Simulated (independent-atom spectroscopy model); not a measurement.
**X-ray reflectivity of La₂O₃ / Si**

Model calculation of the specular X-ray reflectivity by Parratt recursion with Névot-Croce roughness and Henke factors; no beam divergence or background; θ is the grazing angle of incidence, not 2θ. Photon energy 10000 eV; layers from the top.

| layer | density (g/cm³) | thickness (nm) | roughness of its top (nm) |
| --- | --- | --- | --- |
| La₂O₃ | 6.03 | 43.7 | 0.57 |
| Si | 2.33 | substrate | 0.37 |

| θ (°) | log₁₀ R |
| --- | --- |
| 0.07 | -0.02 |
| 0.09 | -0.03 |
| 0.11 | -0.04 |
| 0.13 | -0.05 |
| 0.15 | -0.06 |
| 0.17 | -0.07 |
| 0.19 | -0.09 |
| 0.21 | -0.11 |
| 0.23 | -0.15 |
| 0.25 | -0.23 |
| 0.27 | -0.50 |
| 0.29 | -0.73 |
| 0.31 | -1.16 |
| 0.33 | -1.11 |
| 0.35 | -1.47 |
| 0.37 | -1.61 |
| 0.39 | -1.49 |
| 0.41 | -1.93 |
| 0.43 | -2.02 |
| 0.45 | -1.80 |
| 0.47 | -2.13 |
| 0.49 | -2.51 |
| 0.51 | -2.13 |
| 0.53 | -2.21 |
| 0.55 | -2.80 |
| 0.57 | -2.59 |
| 0.59 | -2.36 |
| 0.61 | -2.67 |
| 0.63 | -3.21 |
| 0.65 | -2.71 |
| 0.67 | -2.64 |
| 0.69 | -3.12 |
| 0.71 | -3.38 |
| 0.73 | -2.88 |
| 0.75 | -2.93 |
| 0.77 | -3.55 |
| 0.79 | -3.49 |
| 0.81 | -3.07 |
| 0.83 | -3.20 |
| 0.85 | -3.94 |
| 0.87 | -3.61 |
| 0.89 | -3.26 |
| 0.91 | -3.47 |
| 0.93 | -4.31 |
| 0.95 | -3.75 |
| 0.97 | -3.45 |
| 0.99 | -3.72 |
| 1.01 | -4.64 |
| 1.03 | -3.90 |
| 1.05 | -3.64 |

The reflectivity stays below one half from 0.27° on. Away from its ends the grid shows 11 minima deeper than 0.02 in log₁₀ R, and log₁₀ R is -3.6 at 1.05°.
